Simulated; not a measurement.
PtC:
```cif
data_CPt
_chemical_formula_sum 'Pt1 C1'
_space_group_name_H-M_alt 'P-6m2'
_space_group_IT_number 187
_space_group_name_Hall 'P -6 2'
_cell_length_a 2.98081
_cell_length_b 2.98081
_cell_length_c 2.84715
_cell_angle_alpha 90.000
_cell_angle_beta 90.000
_cell_angle_gamma 120.000
loop_
_atom_site_label
_atom_site_type_symbol
_atom_site_symmetry_multiplicity
_atom_site_Wyckoff_symbol
_atom_site_fract_x
_atom_site_fract_y
_atom_site_fract_z
_atom_site_occupancy
Pt1 Pt 1 a 0.00000 0.00000 0.00000 1
C1 C 1 d 0.33333 0.66667 0.50000 1
```

Relaxed at zero pressure with plane-wave PAW PBEsol.

### Question
The volume is raised by 9 % and shape and atoms relax at that volume. What pressure results, and how do the axes share the change?

### Answer
-19.0 GPa; a 3.6 %, b 3.6 %, c 1.5 %; the energy rises by 64 meV/atom.

### Question
Give the new structure.

### Answer

Space group P-6m2 (No. 187); a = b = 3.0885 Å, c = 2.8908 Å, α = β = 90.00°, γ = 120.00°

```tsv
atom	site	symmetry	x	y	z
Pt	1a	-6m2	0.0000	0.0000	0.0000
C	1d	-6m2	0.3333	0.6667	0.5000
```

The phase is kept; no other phase was compared at this pressure.

The start of the workflow was typed in or built on a structure type; neither database checked (COD, Materials Project) lists it. Whether it is the stable phase at ambient conditions was not checked. Symmetry was held in the PBEsol relaxation. At this level the phase is dynamically unstable (imaginary phonons). The run is not spin-polarised. Its formation energy is positive at this level, so the cell may be metastable or incomplete. Scalar-relativistic: spin–orbit coupling is off unless named, which matters more the heavier the elements.

Potentials: the earlier of the program's two PAW sets. The files were generated under PBE; for other functionals the program regenerates the frozen cores, and for LDA and PBEsol the local potential too.
